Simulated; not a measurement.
MoSe2 (2H-MoS2 type, space group P6_3/mmc)

```xyz
6
Lattice="3.3054 0.0000 0.0000 -1.6527 2.8626 0.0000 0.0000 0.0000 13.0957" Properties=species:S:1:pos:R:3 pbc="T T T"
Mo     0.0000     1.9084     3.2739
Mo     1.6527     0.9542     9.8218
Se     0.0000     1.9084     8.1644
Se     1.6527     0.9542     1.6166
Se     1.6527     0.9542     4.9313
Se     0.0000     1.9084    11.4792
```

Two coordinates are scanned: the volume, and the ratio of the stretch along z (the conventional c axis) to the stretch across it. Atoms keep their fractional coordinates.

The numbers are results of r2SCAN+rVV10 (plane waves to 500 eV, PAW, scalar-relativistic), not measurements. k mesh 11×11×3 (Γ-centred), Fermi-Dirac smearing 0.05 eV. Stress and pressure are positive under compression. As the atoms are clamped, bonds stretch with the cell, which overstates energies and stresses. MoSe2 is run without spin polarisation. MoSe2 was relaxed with its symmetry unable to fall.

Changes of σxx (GPa) from the point V/V₀ = 1.000, (c/a)/(c/a)₀ = 1.000 when one coordinate moves alone (two changes are said to add if the coupling is within 5 % of the smaller one, nearly so within 20 %):

```
point                               change
----------------------------------  ------
V/V₀ = 1.000, (c/a)/(c/a)₀ = 0.920   -2.87
V/V₀ = 1.000, (c/a)/(c/a)₀ = 0.947   -1.94
V/V₀ = 1.000, (c/a)/(c/a)₀ = 0.973   -0.98
V/V₀ = 0.960, (c/a)/(c/a)₀ = 1.000    5.49
V/V₀ = 0.973, (c/a)/(c/a)₀ = 1.000    3.53
V/V₀ = 0.987, (c/a)/(c/a)₀ = 1.000    1.70
V/V₀ = 1.013, (c/a)/(c/a)₀ = 1.000   -1.58
V/V₀ = 1.027, (c/a)/(c/a)₀ = 1.000   -3.05
V/V₀ = 1.040, (c/a)/(c/a)₀ = 1.000   -4.41
V/V₀ = 1.000, (c/a)/(c/a)₀ = 1.027    1.00
V/V₀ = 1.000, (c/a)/(c/a)₀ = 1.053    2.03
V/V₀ = 1.000, (c/a)/(c/a)₀ = 1.080    3.09
```

What is the change at V/V₀ = 1.013, (c/a)/(c/a)₀ = 1.053, where both move, and how far is it from the sum?

The sum of the single changes is -1.58 + (2.03) = 0.45; the calculation gives 0.42, so they add (within 5 % of the smaller single change).

(Under strain, the slope of the energy per volume gives the stress and its curvature an elastic modulus.)
